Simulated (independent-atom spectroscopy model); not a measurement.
## Angle-resolved photoemission from 0.67 nm W on Si

Calculated: angle-resolved photoelectron peak ratio of a uniform film on a substrate, with effective attenuation lengths from TPP-2M inelastic mean free paths (nominal band gaps) corrected for elastic scattering by the single-scattering albedo, Dirac-Hartree-Slater cross sections, magic-angle geometry in the dipole approximation. Angles are from the surface normal. Film W (18.68 g/cm³) on Si (2.33 g/cm³), photon energy 9251.7 eV, peaks W 3p3/2 (film) and Si 1s (substrate).

Attenuation lengths: 5.81 nm for the film peak in the film, 6.15 nm for the substrate peak in the film and 12.1 nm in the substrate.

The ratio is R = R∞·[1 − exp(−d/(L_f cos θ))]/exp(−d/(L_s cos θ)), with L_f and L_s the first two lengths and R∞ = 2.852 the ratio of the bulk signals, which holds the third.

```
emission angle (°)  film/substrate ratio
                 0                 0.346
                10                 0.352
                20                 0.370
                30                 0.403
                40                 0.459
                45                 0.500
                50                 0.555
                55                 0.628
```
